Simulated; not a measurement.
Input:

Input:
```yaml
crystal:
  lattice:
    - [5.76333, 0.0, 0.0]
    - [0.0, 5.76333, 0.0]
    - [0.0, 0.0, 30.0]
  periodic: [true, true, false]
  atoms:
    - { symbol: Ge, position: [0.0, 0.0, 0.5] }
    - { symbol: Ge, position: [0.5, 0.5, 0.5] }
    - { symbol: Ge, position: [0.1456682, 0.6456682, 0.5311719] }
    - { symbol: Ge, position: [0.8543318, 0.3543318, 0.5311719] }
    - { symbol: Ge, position: [0.6456682, 0.8543318, 0.4688281] }
    - { symbol: Ge, position: [0.3543318, 0.1456682, 0.4688281] }
kpoints:
  mp_grid: { grid: [4, 4, 1] }
hamiltonian:
  xc: r2scan
  dispersion: d4
  pseudopotentials: { kind: paw }
scf:
  occupations: { method: gaussian, width: 0.05 }
relax:
  f_tol: 0.02
  max_steps: 150
  cell: {}
output:
  eigenvalues: true
```

Output (shortened):

```
Pseudopotential: Ge, paw, valence charge 14
Functional definition: r2SCAN
Crystal: 6 atoms, lattice volume = 996.479 Å³
Basis set: ecut = 500 eV, 25385 PW (Γ), exchange–correlation on 180×180×900 points (64 copies of the dense FFT grid, shifted against one another)
Bands: 51, of which v1, the nominal top of the filled ones, is band 42 counted from 1 (41 counted from 0)
Symmetry: 8 space group operations
Space group: P-421m (ITA 113), of the structure as read, at distance tolerance 1.0e-4 Å
k-points: 6 of 16
SCF 1 converged in 7 iterations: F = -25813.478287 eV  dr2 = 7.44e-8
relax step   1: F+E_penalty+E_count = -25813.47828684 eV  Δ(F+E_penalty+E_count) = +0.000e0 eV  max|allowed force component| = 6.405e-1 eV/Å  Δτ_max = 0.0000 Å  P = +1.111 N/m  Ω = 996.479 Å³  fix = [c, alpha, beta]  reactions: c +0.000 N/m  (7 SCF iters, dr2 …
Crystal: 6 atoms, lattice volume = 987.034 Å³
Basis set: ecut = 500 eV, 25161 PW (Γ), exchange–correlation on 180×180×900 points (64 copies of the dense FFT grid, shifted against one another)
SCF 2 converged in 8 iterations: F = -25813.720818 eV  dr2 = 2.76e-8
relax step   2: F+E_penalty+E_count = -25813.72081837 eV  Δ(F+E_penalty+E_count) = -2.425e-1 eV  max|allowed force component| = 1.221e-1 eV/Å  Δτ_max = 0.1549 Å  P = -0.017 N/m  Ω = 987.034 Å³  energy of the carried Pulay correction = +4.043e-4 eV  fix = [c, …
Crystal: 6 atoms, lattice volume = 966.499 Å³
Basis set: ecut = 500 eV, 24601 PW (Γ), exchange–correlation on 180×180×900 points (64 copies of the dense FFT grid, shifted against one another)
SCF 3 converged in 7 iterations: F = -25813.758630 eV  dr2 = 2.75e-7
relax step   3: F+E_penalty+E_count = -25813.75862952 eV  Δ(F+E_penalty+E_count) = -3.781e-2 eV  max|allowed force component| = 1.976e-1 eV/Å  Δτ_max = 0.0889 Å  P = -0.198 N/m  Ω = 966.499 Å³  energy of the carried Pulay correction = +1.297e-3 eV  fix = [c, …
Crystal: 6 atoms, lattice volume = 926.201 Å³
Basis set: ecut = 500 eV, 23505 PW (Γ), exchange–correlation on 180×180×900 points (64 copies of the dense FFT grid, shifted against one another)
SCF 4 converged in 7 iterations: F = -25813.781474 eV  dr2 = 2.05e-7
relax step   4: F+E_penalty+E_count = -25813.78147437 eV  Δ(F+E_penalty+E_count) = -2.284e-2 eV  max|allowed force component| = 1.275e-1 eV/Å  Δτ_max = 0.0909 Å  P = +0.341 N/m  Ω = 926.201 Å³  energy of the carried Pulay correction = +3.103e-3 eV  fix = [c, …
Crystal: 6 atoms, lattice volume = 931.797 Å³
Basis set: ecut = 500 eV, 23641 PW (Γ), exchange–correlation on 180×180×900 points (64 copies of the dense FFT grid, shifted against one another)
SCF 5 converged in 7 iterations: F = -25813.787577 eV  dr2 = 8.39e-8
relax step   5: F+E_penalty+E_count = -25813.78757728 eV  Δ(F+E_penalty+E_count) = -6.103e-3 eV  max|allowed force component| = 6.290e-2 eV/Å  Δτ_max = 0.0308 Å  P = -0.170 N/m  Ω = 931.797 Å³  energy of the carried Pulay correction = +2.848e-3 eV  fix = [c, …
Crystal: 6 atoms, lattice volume = 933.885 Å³
Basis set: ecut = 500 eV, 23761 PW (Γ), exchange–correlation on 180×180×900 points (64 copies of the dense FFT grid, shifted against one another)
SCF 6 converged in 7 iterations: F = -25813.789558 eV  dr2 = 4.72e-8
relax step   6: F+E_penalty+E_count = -25813.78955850 eV  Δ(F+E_penalty+E_count) = -1.981e-3 eV  max|allowed force component| = 2.908e-3 eV/Å  Δτ_max = 0.0208 Å  P = -0.012 N/m  Ω = 933.885 Å³  energy of the carried Pulay correction = +2.753e-3 eV  fix = [c, …
Crystal: 6 atoms, lattice volume = 933.885 Å³
SCF 7 converged in 7 iterations: F = -25813.787178 eV  dr2 = 7.20e-12
relax step   7: F+E_penalty+E_count = -25813.78717761 eV  Δ(F+E_penalty+E_count) = +2.381e-3 eV  max|allowed force component| = 2.917e-3 eV/Å  Δτ_max = 0.0000 Å  P = -0.019 N/m  Ω = 933.885 Å³  fix = [c, alpha, beta]  reactions: c  0.000 N/m  stress off …
SCF converged after 7 iterations
Free energy (F): -25813.787178 eV
Harris-Foulkes:  -25813.787178 eV  (|F-HF|=4.44e-10)
Internal energy: -25813.780309 eV  (E = F + TS)
E sigma→0 (E₀):  -25813.783743 eV
Entropy (-TS):   -0.006868 eV (-1.145 meV/atom)
Fermi energy:    -4.703992 eV
--- Per-component energies (eV) ---
  E_band       = -2013.305360
  E_kinetic    = 660.634332
  E_local      = -143474.866898  (includes V_loc(G=0)·N_el)
  E_nonlocal   = 2512.160563
  E_hartree    = 70302.799133
  E_xc         = -410.482221
  E_vxc        = -403.156428  (∫ρ·V_xc dr)
  E_paw        = -12196.075782  (= ΣΔE_a)
  E_vpaw       = -1937.823107  (= ΣTr[D̂ρ^β])
  E_aug_tail   = 0.000092  (compensation charges beyond the density's cutoff)
  E_vtau       = 24.147887  (kinetic-family band-sum trace: ∫τ·v_τ [+ j·A + Jᵃ·Aᵃ] dr)
  E_ewald      = 56798.924945
  E_disp       = -0.359879  (pairwise vdW)
  E_core_change = -6.514595  (= ΣΔE_core)
  E_smearing   = -0.006868  (= −TS)
  E_closure    = 0.000000  (closes the sum)
  Σ components = -25813.787178   (vs F -25813.787178, Δ=0.00e0)
--- Forces (eV/Å), atoms counted from 1 ---
  atom   1  Ge     0.00000000     0.00000000     0.00000000
  atom   2  Ge     0.00000000     0.00000000     0.00000000
  atom   3  Ge    -0.00291676    -0.00291676     0.00253341
  atom   4  Ge     0.00291676     0.00291676     0.00253341
  atom   5  Ge    -0.00291676     0.00291676    -0.00253341
  atom   6  Ge     0.00291676    -0.00291676    -0.00253341
  max |Σ_I F_I| component: 3.47e-18 eV/Å
--- 2D stress c σ (N/m, compression-positive) ---
       -0.018582       0.000000       0.000000
        0.000000      -0.018582       0.000000
        0.000000       0.000000       0.000000
  P = ½ c Tr σ = -0.0186 N/m
--- Band table (eV; the first three rows and the last of 6) ---
  k-point 0: bands = ["-29.8874", "-29.8694", "-29.8694", "-29.8441", "-29.8377", "-29.8377", "-29.8058", "-29.8035", "-29.7882", "-29.7526", "-29.6721", "-29.6363", "-29.6010", "-29.5768", "-29.5732", "-29.5732", "-29.5670", "-29.5645", "-29.5612", …
  k-point 1: bands = ["-29.8871", "-29.8742", "-29.8651", "-29.8496", "-29.8388", "-29.8384", "-29.8009", "-29.7971", "-29.7809", "-29.7562", "-29.6698", "-29.6462", "-29.6021", "-29.5888", "-29.5817", "-29.5783", "-29.5731", "-29.5628", "-29.5589", …
  k-point 2: bands = ["-29.8824", "-29.8824", "-29.8590", "-29.8590", "-29.8379", "-29.8379", "-29.7942", "-29.7942", "-29.7668", "-29.7668", "-29.6615", "-29.6615", "-29.5991", "-29.5991", "-29.5887", "-29.5887", "-29.5688", "-29.5688", "-29.5497", …
  k-point 5: bands = ["-29.8669", "-29.8669", "-29.8573", "-29.8573", "-29.8526", "-29.8526", "-29.8031", "-29.8031", "-29.7596", "-29.7596", "-29.6711", "-29.6711", "-29.6009", "-29.6009", "-29.5791", "-29.5791", "-29.5521", "-29.5521", "-29.5496", …
  ° read free of the cell's end (the report's vacuum.weakly_bound_levels)
--- Relaxed structure (6 steps of the walk, 6 accepted, 1 SCFs on fresh bases) ---
  F+E_penalty+E_count = -25813.78717761 eV   max|allowed force component| = 2.917e-3 eV/Å   (the final SCF, on the basis selected at the relaxed cell)
  cell:  # Å, volume = 933.8846 Å³
    - [5.579380455410286, 0.0, 0.0]
    - [0.0, 5.579380455410286, 3.021563790034728e-128]
    - [0.0, 1.5728218530093167e-127, 30.0]
  atoms:
    - { symbol: Ge, position: [0.0, 0.0, 0.5] }
    - { symbol: Ge, position: [0.5, 0.5, 0.5] }
    - { symbol: Ge, position: [0.15320149973006206, 0.653201499730062, 0.5414456372032449] }
    - { symbol: Ge, position: [0.846798500269938, 0.34679850026993797, 0.5414456372032449] }
    - { symbol: Ge, position: [0.653201499730062, 0.846798500269938, 0.4585543627967551] }
    - { symbol: Ge, position: [0.34679850026993797, 0.15320149973006206, 0.4585543627967551] }
```

Cost: roughly 7 core-minutes on shared cores.

Space group P-42_1m (buckled pentagonal (penta-graphene)-type). The layer was typed in or built on a layer type; whether it exists free-standing was not checked. The cell was relaxed with r²SCAN+D4 under the symmetry of its start; its stability against distortions is not shown here. Scalar-relativistic: spin–orbit coupling is off unless named, which matters more the heavier the elements.

Potentials: the later of the program's two PAW sets.

The program is a plane-wave DFT code.
